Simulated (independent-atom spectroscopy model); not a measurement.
## Angle-resolved photoemission from 3.7 nm Pd on Si

Model calculation of the angle-resolved photoelectron peak ratio of a uniform film on a substrate, with effective attenuation lengths from TPP-2M inelastic mean free paths (nominal band gaps) corrected for elastic scattering by the single-scattering albedo, Dirac-Hartree-Slater cross sections, magic-angle geometry in the dipole approximation. Angles are from the surface normal. Film Pd (11.07 g/cm³) on Si (2.33 g/cm³), photon energy 1253.6 eV, peaks Pd 3d5/2 (film) and Si 2s (substrate).

Attenuation lengths: 1.04 nm for the film peak in the film, 1.21 nm for the substrate peak in the film and 2.33 nm in the substrate.

The ratio is R = R∞·[1 − exp(−d/(L_f cos θ))]/exp(−d/(L_s cos θ)), with L_f and L_s the first two lengths and R∞ = 6.130 the ratio of the bulk signals, which holds the third.

| emission angle (°) | film/substrate ratio |
| --- | --- |
| 0 | 127 |
| 10 | 134 |
| 20 | 156 |
| 30 | 207 |
